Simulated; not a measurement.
Input:

Input:
```yaml
crystal:
  lattice:
    - [4.0462804524, 0.0, 0.0]
    - [0.0, 4.0462804524, 0.0]
    - [0.0, 0.0, 4.0462804524]
  atoms:
    - { symbol: Ga, position: [0.0, 0.0, 0.0] }
    - { symbol: Ir, position: [0.0, 0.5, 0.5] }
    - { symbol: Ir, position: [0.5, 0.0, 0.5] }
    - { symbol: Ir, position: [0.5, 0.5, 0.0] }
    - { symbol: N, position: [0.5, 0.5, 0.5] }
kpoints:
  mp_grid: { grid: [18, 18, 18] }
hamiltonian:
  xc: pbesol
  pseudopotentials: { paw: { folder: ./paw }, kind: paw }
scf:
  occupations: { method: fermi_dirac, width: 0.1 }
elastic: { mode: relaxed_ion, stencil: two_point, amplitude: 0.005, f_tol: 0.0005 }
```

Output (shortened):

```
Pseudopotential: Ga, paw, valence charge 13
Pseudopotential: Ir, paw, valence charge 17
Pseudopotential: N, paw, valence charge 5
Functional definition: PBEsol
Crystal: 5 atoms, lattice volume = 66.247 Å³
Basis set: ecut = 420 eV, 1309 PW (Γ), exchange–correlation on 60×60×60 points (8 copies of the dense FFT grid, shifted against one another)
Bands: 42, of which v1, the nominal top of the filled ones, is band 35 counted from 1 (34 counted from 0)
Symmetry: 48 space group operations
Space group: Pm-3m (ITA 221), of the structure as read, at distance tolerance 4.0e-5 Å
k-points: 220 of 5832
SCF 1 converged in 13 iterations: F = -39520.414893 eV  dr2 = 2.67e-14
Crystal: 5 atoms, lattice volume = 65.916 Å³
Symmetry: 16 space group operations
k-points: 550 of 5832
SCF 2 converged in 11 iterations: F = -39520.412356 eV  dr2 = 1.01e-14
Crystal: 5 atoms, lattice volume = 66.578 Å³
Basis set: ecut = 420 eV, 1325 PW (Γ), exchange–correlation on 60×60×60 points (8 copies of the dense FFT grid, shifted against one another)
SCF 3 converged in 8 iterations: F = -39520.413555 eV  dr2 = 6.70e-14
Crystal: 5 atoms, lattice volume = 66.247 Å³
Symmetry: 8 space group operations
k-points: 910 of 5832
SCF 4 converged in 9 iterations: F = -39520.414780 eV  dr2 = 2.81e-14
Crystal: 5 atoms, lattice volume = 66.247 Å³
SCF 5 converged in 8 iterations: F = -39520.414780 eV  dr2 = 5.09e-14
SCF converged after 13 iterations
Free energy (F): -39520.414893 eV
Harris-Foulkes:  -39520.414893 eV  (|F-HF|=7.28e-12)
Internal energy: -39520.263898 eV  (E = F + TS)
E sigma→0 (E₀):  -39520.339395 eV
Entropy (-TS):   -0.150995 eV (-30.199 meV/atom)
Fermi energy:    20.664520 eV
--- Per-component energies (eV) ---
  E_band       = -366.657572
  E_kinetic    = 1874.158816
  E_local      = -5102.826597  (includes V_loc(G=0)·N_el)
  E_nonlocal   = 526.926856
  E_hartree    = 2259.342949
  E_xc         = -808.204865
  E_vxc        = -899.417075  (∫ρ·V_xc dr)
  E_paw        = -29470.478102  (= ΣΔE_a)
  E_vpaw       = -1284.187322  (= ΣTr[D̂ρ^β])
  E_aug_tail   = 0.001850  (compensation charges beyond the density's cutoff)
  E_ewald      = -8800.871926
  E_core_change = 1.687122  (= ΣΔE_core)
  E_smearing   = -0.150995  (= −TS)
  E_closure    = 0.000000  (closes the sum)
  Σ components = -39520.414893   (vs F -39520.414893, Δ=0.00e0)
--- Forces (eV/Å), atoms counted from 1 ---
  atom   1  Ga     0.00000000     0.00000000     0.00000000
  atom   2  Ir     0.00000000     0.00000000     0.00000000
  atom   3  Ir     0.00000000     0.00000000     0.00000000
  atom   4  Ir     0.00000000     0.00000000     0.00000000
  atom   5  N      0.00000000     0.00000000     0.00000000
  max |Σ_I F_I| component: 0.0 eV/Å
--- Stress (GPa, compression-positive) ---
        0.272913       0.000000       0.000000
        0.000000       0.272913       0.000000
        0.000000       0.000000       0.272913
  P = ⅓ Tr σ = 0.2729 GPa (2.729 kbar)
--- Band table (eV; the first three rows and the last of 220) ---
  k-point 0: bands = ["-72.1080", "-72.0743", "-72.0743", "-29.4947", "-29.4947", "-29.4947", "-28.6841", "-28.6841", "-28.6841", "-28.6710", "-28.6710", "-28.6710", "0.8981", "5.2200", "5.2200", "5.2274", "5.2274", "5.2274", "10.2487", "14.3726", "14.3726", …
  k-point 1: bands = ["-72.1078", "-72.0746", "-72.0743", "-29.4942", "-29.4942", "-29.4939", "-28.6853", "-28.6843", "-28.6843", "-28.6714", "-28.6714", "-28.6711", "0.9198", "5.2206", "5.2211", "5.2275", "5.2279", "5.2279", "10.2770", "14.1955", "14.2065", …
  k-point 2: bands = ["-72.1071", "-72.0752", "-72.0743", "-29.4927", "-29.4927", "-29.4917", "-28.6888", "-28.6848", "-28.6848", "-28.6724", "-28.6724", "-28.6714", "0.9832", "5.2221", "5.2244", "5.2280", "5.2293", "5.2293", "10.3599", "13.7540", "14.0046", …
  k-point 219: bands = ["-72.0855", "-72.0855", "-72.0855", "-29.7917", "-29.3001", "-29.3001", "-28.8330", "-28.8330", "-28.8330", "-28.5622", "-28.5622", "-28.5622", "3.6357", "5.2075", "5.2075", "5.2075", "5.2721", "5.2721", "9.6538", "9.6538", "9.6538", …
--- Elastic constants: 2 strain directions × 2 members + reference (group order 48) ---
  dense FFT box of the reference and of every strained cell: 30×30×30
  strains applied: 11, 23; error gains: componentwise 1.00 (the most a stress slope's error grows in a printed constant), spectral 1.73 (1 for all six strains …
  C = ∂σ_k/∂η_j (tension-positive GPa; Voigt order 11 22 33 23 13 12):
       374.991    221.297    221.297      0.000      0.000      0.000
       221.297    374.991    221.297      0.000      0.000      0.000
       221.297    221.297    374.991      0.000      0.000      0.000
         0.000      0.000      0.000     21.990      0.000      0.000
         0.000      0.000      0.000      0.000     21.990      0.000
         0.000      0.000      0.000      0.000      0.000     21.990
  reference stress σ⁰ (GPa):     -0.273     -0.273     -0.273      0.000      0.000      0.000
  moduli (Voigt/Reuss/Hill, GPa): K = 272.53/272.53/272.53   G = 43.93/30.78/37.36   E = 107.17   ν = 0.434
  mechanically stable: yes (min eigenvalue of sym C = 21.99 GPa)
  strain η (Voigt 11):  stress-route row diagonal C_11 = 374.99 GPa, energy-path curvature d²(F+E_count+ΔE)/dδ²/Ω₀ = 374.93 GPa
         δ    σ_11 (GPa)             F (eV)   n_scf  n_hpsi   n_pw
    -5.000e-3      -2.1999      -39520.4123563      11  446812   1328   relax 0 steps, max|allowed force component| 0.0 eV/Å
     5.000e-3       1.5500      -39520.4135555       8  360999   1332   relax 0 steps, max|allowed force component| 0.0 eV/Å
  strain η (Voigt 23):  stress-route row diagonal C_44 = 21.99 GPa, energy-path curvature d²(F+E_count+ΔE)/dδ²/Ω₀ = 22.15 GPa
         δ    σ_23 (GPa)             F (eV)   n_scf  n_hpsi   n_pw
    -5.000e-3      -0.1100      -39520.4147799       9  661324   1330   relax 0 steps, max|allowed force component| 0.0 eV/Å
     5.000e-3       0.1100      -39520.4147799       8  592696   1330   relax 0 steps, max|allowed force component| 0.0 eV/Å
```

Cost: roughly 7 core-minutes on shared cores.

The start of the workflow was typed in or built on a structure type; neither database checked (COD, Materials Project) lists it. Whether it is the stable phase at ambient conditions was not checked. Symmetry was held in the PBEsol relaxation. At this level the phase is dynamically unstable (imaginary phonons). The run is not spin-polarised. The volume moved by 17 % from the start of the relaxation. Its formation energy is positive at this level, so the cell may be metastable or incomplete. As this level gives no gap, shear constants depend on the k-mesh and smearing (Fermi–Dirac, 0.1 eV here). Scalar-relativistic: spin–orbit coupling is off unless named, which matters more the heavier the elements.

Potentials: the earlier of the program's two PAW sets. The files were generated under PBE; for other functionals the program regenerates the frozen cores, and for LDA and PBEsol the local potential too.

The program is a plane-wave DFT code.
